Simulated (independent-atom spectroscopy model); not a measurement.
**SrI₂O₆: photoelectron survey**

Material: SrI₂O₆, density 4.809 g/cm³ (from a DFT-relaxed cell). Peak areas are calculated for a homogeneous solid (computed cross sections, dipole angular factors, TPP-2M paths, tabulated binding energies of the elements, no chemical shifts). The TPP-2M gap parameter is set to 0, which shortens the paths if the solid is an insulator. At this photon energy non-dipole terms are ignored and TPP-2M is extrapolated. Listed are full shells bound by more than 14 eV, with kinetic energy above 150 eV and area above 1 % of the strongest (a doublet is listed only if both partners pass the cuts on binding and kinetic energy, and then whole if its stronger partner passes 1 %); Auger lines and the 2s levels of N, O and F are left out, and shallow levels are bands in real solids.

Input settings:

```yaml
task: "xps"
elements: ["Sr", "I", "O"]
counts: [1, 2, 6]
density: 4.809   # g/cm^3
photon_energy: 9251.7   # eV
source_analyser_angle: 54.7   # deg
valence_electrons: 52
tpp_gap_parameter: 0.0   # eV
```

Conditions: photon energy 9251.7 eV, 54.7° between source and analyser.

Peaks as binding energy (eV) (assignment, relative intensity): 48.9 (I 4d5/2, 1.2), 50.6 (I 4d3/2, 0.88), 123.0 (I 4p, 8.5), 186.0 (I 4s, 4.6), 270.0 (Sr 3p3/2, 2.8), 280.3 (Sr 3p1/2, 1.6), 358.7 (Sr 3s, 3.7), 532.0 (O 1s, 5.9), 619.3 (I 3d5/2, 7.0), 630.8 (I 3d3/2, 5.1), 875.0 (I 3p3/2, 25.8), 931.0 (I 3p1/2, 14.9), 1072.0 (I 3s, 19.1), 1940.0 (Sr 2p3/2, 16.0), 2007.0 (Sr 2p1/2, 9.0), 2216.0 (Sr 2s, 17.9), 4557.0 (I 2p3/2, 100.0), 4852.0 (I 2p1/2, 55.9), 5188.0 (I 2s, 50.8).

Question: How do the shares of the listed intensity compare with the atomic fractions?

Answer: I: 83.8 % of the intensity, 22.2 % of the atoms; Sr: 14.5 % of the intensity, 11.1 % of the atoms; O: 1.7 % of the intensity, 66.7 % of the atoms. Subshell cross sections and mean free paths differ from peak to peak.
